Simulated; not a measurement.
ReB₂ in space group P6_3/mmc (No. 194; Re on 2c, B on 4f) under volume change, plane-wave PAW PBE, shape and atoms relaxed at each volume.

```csv
V (Å³/atom),E − E(relaxed) (meV/atom),P (GPa)
8.338,90.4,38.03
8.613,38.0,23.35
8.888,9.0,10.78
9.163,0.0,0.02
9.438,8.1,-9.20
9.713,30.8,-17.08
9.988,66.0,-23.82
```

Problem. What does a third-order Birch–Murnaghan fit give for V₀, B₀ and B′?

Solution. V₀ = 9.16 Å³/atom, B₀ = 331 GPa, B′ = 4.2.

The workflow started from an entry of the Crystallography Open Database (COD). Whether it is the stable phase at ambient conditions was not checked. Symmetry was held in the PBE relaxation; its stability against distortions is not shown here. No spin polarisation was allowed. Spin–orbit coupling is left out wherever it is not named.

Potentials: the later of the program's two PAW sets.
